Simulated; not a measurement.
MgCdS$_{2}$:
```yaml
crystal:
  lattice:
    - [4.09389, 0.00000, 0.00000]
    - [-2.04695, 3.54541, 0.00000]
    - [0.00000, 0.00000, 6.62869]
  atoms:
    - { symbol: Cd, position: [0.33333, 0.66667, 0.00693] }
    - { symbol: S, position: [0.33333, 0.66667, 0.39130] }
    - { symbol: Mg, position: [0.66667, 0.33333, 0.50068] }
    - { symbol: S, position: [0.66667, 0.33333, 0.87109] }
```

Tensor components refer to the Cartesian frame of this cell.

Question: Give the proper piezoelectric stress tensor with relaxed ions from plane-wave PAW r²SCAN.

Answer: In C/m², rows x, y, z, Voigt columns; mesh uncertainty up to 0.00.
```
 0.00   0.00   0.00   0.00  -0.18  -0.05
-0.05   0.05   0.00  -0.18   0.00   0.00
-0.24  -0.24   0.49   0.00   0.00   0.00
```

The elastic tensor of the same run (GPa):

|  | 1 | 2 | 3 | 4 | 5 | 6 |
|---|---|---|---|---|---|---|
| 1 | 86.0 | 50.0 | 43.0 | -0.1 | 0.0 | 0.0 |
| 2 | 50.0 | 86.0 | 43.0 | 0.1 | 0.0 | 0.0 |
| 3 | 43.0 | 43.0 | 93.6 | 0.0 | 0.0 | 0.0 |
| 4 | -0.1 | 0.1 | 0.0 | 16.7 | 0.0 | 0.0 |
| 5 | 0.0 | 0.0 | 0.0 | 0.0 | 16.7 | -0.1 |
| 6 | 0.0 | 0.0 | 0.0 | 0.0 | -0.1 | 18.0 |

Question: Convert to strain constants d = e·S.

Answer: In pC/N:
```
  0.0    0.0    0.0    0.0  -11.1   -2.6
 -1.3    1.3    0.0  -11.1    0.0    0.0
 -4.8   -4.8    9.6    0.0    0.0    0.0
```

Space group P3m1. The start of the workflow was typed in or built on a structure type; neither database checked (COD, Materials Project) lists it. Whether it is the stable phase at ambient conditions was not checked. Symmetry was held in the r²SCAN relaxation; whether a distortion lowers the energy is not shown. The volume moved by 24 % from the start of the relaxation. Signs of piezoelectric constants follow the polarity of the cell as given.

Potentials: the earlier of the program's two PAW sets. The files were generated under PBE; for other functionals the program regenerates the frozen cores, and for LDA and PBEsol the local potential too.
